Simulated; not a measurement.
## Ba₃TaGa₃Si₂SO₁₃: ¹³⁵Ba nuclear quadrupole resonance

Cell: a structure deposited in the COD, relaxed with PBE at fixed cell and then changed (atom 10 (O) replaced by S, ions relaxed).

```cif
data_Ba3TaGa3Si2SO13
_symmetry_space_group_name_H-M 'P3'
_symmetry_Int_Tables_number 143
_cell_length_a 8.5150
_cell_length_b 8.5150
_cell_length_c 5.1920
_cell_angle_alpha 90.000
_cell_angle_beta 90.000
_cell_angle_gamma 120.000
loop_
_atom_site_label
_atom_site_type_symbol
_atom_site_symmetry_multiplicity
_atom_site_Wyckoff_symbol
_atom_site_fract_x
_atom_site_fract_y
_atom_site_fract_z
Ba Ba 3 d 0.4328 0.0234 0.0179
Ta Ta 1 a 0.0000 0.0000 0.0017
Ga Ga 3 d 0.7387 0.9912 0.5046
Si8 Si 1 b 0.3333 0.6667 0.4282
Si9 Si 1 c 0.6667 0.3333 0.5316
S S 1 b 0.3333 0.6667 0.8161
O11 O 1 c 0.6667 0.3333 0.2237
O12 O 3 d 0.4753 0.3065 0.6536
O15 O 3 d 0.2912 0.4677 0.3190
O18 O 3 d 0.2164 0.1100 0.2313
O21 O 3 d 0.0970 0.2166 0.7732
```

One atom of each set is listed.

All values are calculated (DFT, PBE, plane waves and PAW, scalar-relativistic, 420 eV cutoff, Γ-centred 3×3×4 k-points, Fermi–Dirac smearing 0.02 eV), not measured.

¹³⁵Ba: I = 3/2, Q = 153.0 mb (year-2017 value). Static lattice, zero field.

(1) Predict the zero-field ¹³⁵Ba lines of each site.

(2) And for Ba-137 (I = 3/2, Q = 236.0 mb) on Ba?

Results:

(1) For I = 3/2 there is one line, ν = (|C_Q|/2)(1 + η²/3)^½.

```
site  atoms  V_zz (10²¹ V/m²)  C_Q (MHz)     η  line frequencies (MHz)
  Ba      3             11.11       41.1  0.79                    22.6
```

(2) C_Q scales with Q to 63.4 MHz, with lines at 34.9 MHz.

The substituted crystal keeps its parent's cell, where the PBE pressure is 8 GPa, so with PBE the cell would grow if it were relaxed. Without spin–orbit coupling (the program notes it for Ba) the gradients can shift by some per cent, and by up to a factor of two, as the program warns.

The relaxation (10 steps) took 6.1 min of wall time (12 min of CPU time) and 1.1 GiB at its peak, on 2 threads of Intel Xeon Processor @ 2.50GHz (Skylake/Cascade Lake) (x86_64; 62 cores open to the job, memory cap 5.0 GiB, no GPU), a shared host with a load of 0.8 a core.
